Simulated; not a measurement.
Relaxed-ion elastic tensor of ZrSiO₄ in space group I4_1/amd (No. 141; Zr on 4a, Si on 4b, O on 16h) in GPa (Voigt order), DFT-PBE with PAW potentials; density 4.53 g/cm³, 11.19 Å³ per atom.

```
 370  58.5   143   0.0   0.0   0.0
58.5   370   143   0.0   0.0   0.0
 143   143   441   0.0   0.0   0.0
 0.0   0.0   0.0  99.7   0.0   0.0
 0.0   0.0   0.0   0.0  99.7   0.0
 0.0   0.0   0.0   0.0   0.0  46.8
```

Is the crystal mechanically stable?

Yes: the smallest eigenvalue of C is 46.8 GPa.

Work out the Voigt, Reuss and Hill averages.

K_V = 208, K_R = 200, K_H = 204; G_V = 105, G_R = 88.9, G_H = 97.0 GPa.

Give Young's modulus, Poisson's ratio, Pugh's ratio and the universal anisotropy index.

E = 9KG/(3K + G) = 251 GPa; ν = 0.29; K/G = 2.10 (ductile by the Pugh limit of 1.75); A_U = 5G_V/G_R + K_V/K_R − 6 = 0.95.

Estimate the sound speeds and the Debye temperature.

v_l = √((K + 4G/3)/ρ) = 8570 m/s, v_t = √(G/ρ) = 4620 m/s, mean 5160 m/s; Θ = (h/k)(3n/4πV)^(1/3) v_m = 687 K.

Solve the Christoffel equation for the three sound speeds along x, y, z.

Eigenvalues of C_ijkl n_j n_l equal ρv². In km/s, slowest first: x 3.21, 4.69, 9.04; y 3.21, 4.69, 9.04; z 4.69, 4.69, 9.86.

How much does each axis shrink under pressure?

Linear compressibilities β_i = Σ_j S_ij (j = 1 to 3): x 2.0, y 2.0, z 0.97 per TPa.

Symmetry was held in the PBE relaxation. The run is not spin-polarised.

Potentials: the later of the program's two PAW sets.
